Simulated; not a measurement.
How far is this Si3W2 from the hull?

Level of theory: DFT PBE, scalar-relativistic, plane waves, PAW. Settings: cutoff 420 eV, Γ-centred meshes spaced at most about 0.3 Å⁻¹, and about 0.25 Å⁻¹ or finer for metals (2π included), Gaussian smearing. No spin polarisation.

The zero of energy is the elements' standard structures at the same level; no fitted shifts are applied.

All energies are static (0 K, no zero-point motion). These runs have no spin–orbit coupling, which can matter for W.

The competitors are the elements and 3 reference phases of this chemical system (from databases or known types: Si2W, Si2W3, Si3W5), relaxed at the same level; other known phases may be missing.

The candidate was reached from: Nd2O3 type (P321), changed on relaxing.

```cif
data_structure
_symmetry_space_group_name_H-M 'P-62m'
_symmetry_Int_Tables_number 189
_cell_length_a 4.8087
_cell_length_b 4.8087
_cell_length_c 3.9611
_cell_angle_alpha 90.000
_cell_angle_beta 90.000
_cell_angle_gamma 120.000
_cell_volume 79.32
loop_
_atom_site_label
_atom_site_type_symbol
_atom_site_symmetry_multiplicity
_atom_site_Wyckoff_symbol
_atom_site_fract_x
_atom_site_fract_y
_atom_site_fract_z
_atom_site_occupancy
Si1 Si 3 f 0.30059 0.30059 0.00000 1
W1 W 2 d 0.33333 0.66667 0.50000 1
```

The lowest competing mixture at this composition:

```
phase       space group             source  share of atoms  ΔE_f (eV/atom)
    W                 -            element          0.1000           0.000
 Si2W  I4/mmm (No. 139)  Materials Project          0.9000          -0.339
```

**Question.** What are the hull's energy here, the candidate's formation energy and its margin?

**Answer.** The hull lies at -0.305 eV/atom, the weighted sum of the last column. The candidate has 0.223 eV/atom, which is 0.53 eV/atom above it. The candidate matches no cell in the subsets of the Crystallography Open Database and the Materials Project at hand. A phase this far over the hull is unlikely to be made. It holds Si–Si units of three or more atoms (shortest 2.50 Å).
